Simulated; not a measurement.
A starting guess for Hf:

```xyz
2
Lattice="3.2000 0.0000 0.0000 -1.6000 2.7713 0.0000 0.0000 0.0000 5.0624" Properties=species:S:1:pos:R:3 pbc="T T T"
Hf     0.0000     1.8475     3.7968
Hf     1.6000     0.9238     1.2656
```

**Question.** What pressure does PBEsol (plane waves, PAW) find here?

**Answer.** -4.0 GPa.

**Question.** Cell and atoms are relaxed under the start's symmetry. What changes?

**Answer.** The volume shrinks by 3.7 % and the energy changes by -11 meV/atom; space group P6_3/mmc. Structure at the end of this first relaxation, on a 12×12×7 k-mesh:
```xyz
2
Lattice="3.1600 0.0000 0.0000 -1.5800 2.7366 0.0000 0.0000 0.0000 4.9997" Properties=species:S:1:pos:R:3 pbc="T T T"
Hf     0.0000     1.8244     3.7498
Hf     1.5800     0.9122     1.2499
```

The PBEsol relaxation kept the symmetry of its start. The run is not spin-polarised. Scalar-relativistic: spin–orbit coupling is off unless named, which matters more the heavier the elements.

Potentials: the later of the program's two PAW sets.
